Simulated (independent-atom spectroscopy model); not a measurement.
Simulated ion backscattering from a thin film (Rutherford cross sections with L'Ecuyer screening, mean atomic weights, no energy loss or resonances); ideal resolution, and atoms about as light as the ion give no peak. Conditions: 2 MeV ⁴He ions, scattering angle 160°.

Problem. Which composition gives this spectrum?

```csv
energy (keV),relative intensity
1507,34.6
1643,21.4
1771,100.0
```

In this model the signal per atom, relative to the largest, is 0.231 for the peak at 1507, 0.428 for the peak at 1643, 1.00 for the peak at 1771.

A. Mn₂TeSe
B. Mn₃Te₂Se
C. Mn₂Te₄Se
D. Mn₄Te₃Se

Solution. B. Assignments: 1507 Mn, 1643 Se, 1771 Te. Intensity over signal per atom gives Mn 34.6/0.231 ≈ 150, Se 21.4/0.428 ≈ 50, Te 100.0/1.00 ≈ 100, in the ratio 3 : 1 : 2.
